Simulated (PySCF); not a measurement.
## Data sheet of H6GeSi (SMILES [SiH3][GeH3])

**Molecular properties.** Highest occupied level: -8.09 eV (B3LYP/def2-TZVPD, PySCF) [1]. Highest occupied level: -7.20 eV (PBE/def2-TZVPD, PySCF) [1]. Highest occupied level: -8.29 eV (PBE0/def2-TZVPD, PySCF) [1]. Orbital gap: 7.83 eV (B3LYP/def2-TZVPD, PySCF) [1]. Orbital gap: 6.48 eV (PBE/def2-TZVPD, PySCF) [1]. Orbital gap: 8.30 eV (PBE0/def2-TZVPD, PySCF) [1].

[1] gas phase, geometry PBE0-D3(BJ)/def2-TZVP.

Levels differ between rows, so values are not all on one footing.
